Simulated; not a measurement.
Interlayer sliding in a free bilayer taken from bulk MoS$_{2}$ (2H-MoS2 type, space group P6_3/mmc): the upper half of the atoms below is shifted in the plane.

```yaml
crystal:
  lattice:
    - [3.14944, 0.00000, 0.00000]
    - [1.57472, 2.72750, 0.00000]
    - [0.00000, 0.00000, 24.17738]
  atoms:
    - { symbol: S, position: [0.33333, 0.33333, 0.30980] }
    - { symbol: Mo, position: [0.66667, 0.66667, 0.37467] }
    - { symbol: S, position: [0.33333, 0.33333, 0.43948] }
    - { symbol: S, position: [0.66667, 0.66667, 0.56052] }
    - { symbol: Mo, position: [0.33333, 0.33333, 0.62533] }
    - { symbol: S, position: [0.66667, 0.66667, 0.69020] }
```

In-plane vectors a = (3.149, 0.000) Å, b = (1.575, 2.727) Å, area 8.59 Å². The shift is x·a + y·b, and the map repeats with period 1 in x and y. Atoms relax along the normal only. γ = [E(shift) − E(0)] / area.

The numbers are results of PBE-D3(BJ) (plane waves to 420 eV, PAW, scalar-relativistic), not measurements. k mesh 12×12×1 (Γ-centred), Fermi-Dirac smearing 0.05 eV. E is the zero-smearing estimate. MoS2 is run without spin polarisation. MoS2 was relaxed with its symmetry unable to fall. The PAW data are the program's earlier set. γ is measured from zero shift.

γ (mJ/m²), with x across and y down:

```
y \ x  0.000  0.167  0.333  0.500  0.667  0.833
-----  -----  -----  -----  -----  -----  -----
0.000      0     38     93    113     93     38
0.167     38     48     59     59     48     38
0.333     93     59     35     59     93    106
0.500    113     59     59    113    145    145
0.667     93     48     93    145    162    145
0.833     38     38    106    145    145    106
```

Task: Where does the grid have local minima besides zero shift?

Result: (x, y) = (2/6, 2/6) at 35 mJ/m².

Task: Stepping between nearest grid points (6 neighbours each), what is the highest γ met on the easiest way from zero shift to the shift a?

Result: 59 mJ/m².

(The slope of γ gives the shear force per area between the displaced halves; near zero shift its curvature is an elastic stiffness.)
